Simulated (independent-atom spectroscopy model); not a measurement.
Line intensities are computed for a thin foil, without absorption or detector efficiency. Only a fixed set of main lines is modelled (Kα, Kβ; from Sc Lℓ, Lη, Lα, Lβ1-4,6,15, Lγ1-3; from Gd Mα and Mβ, which are rough), and Siegbahn partners within 80 eV are merged at their weighted mean. Lines under 0.5 % are left out. Conditions: 100 keV beam, spectrum up to 20 keV.

Q: Every element of the compound shows at least one peak. Which elements are present, and in what ratio?

```tsv
energy (keV)	relative intensity
0.525	30.3
1.204	2.6
1.245	0.98
1.379	58.1
1.419	24.8
1.490	3.4
2.996	100.0
3.147	58.3
11.118	2.4
11.208	36.7
12.494	5.5
12.809	4.1
12.968	35.6
14.970	0.60
15.619	8.2
15.641	1.7
16.202	12.2
16.426	1.5
18.980	2.7
```

In this model the signal per atom, relative to the largest, is 0.303 for the peak at 0.525, 0.581 for the peak at 1.379, 1.00 for the peak at 2.996.

A: ThSeO. Assignments: 0.525 O Kα1,2, 1.204 Se Lℓ, 1.245 Se Lη, 1.379 Se Lα1,2, 1.419 Se Lβ1, 1.490 Se Lβ3,4, 2.996 Th Mα1,2, 3.147 Th Mβ, 11.118 Th Lℓ, 11.208 Se Kα1,2, 12.494 Se Kβ1,3, 12.809 Th Lα2, 12.968 Th Lα1, 14.970 Th Lβ6, 15.619 Th Lβ2,15, 15.641 Th Lβ4, 16.202 Th Lβ1, 16.426 Th Lβ3, 18.980 Th Lγ1. Intensity over signal per atom gives O 30.3/0.303 ≈ 100, Se 58.1/0.581 ≈ 100, Th 100.0/1.00 ≈ 100, in the ratio 1 : 1 : 1.
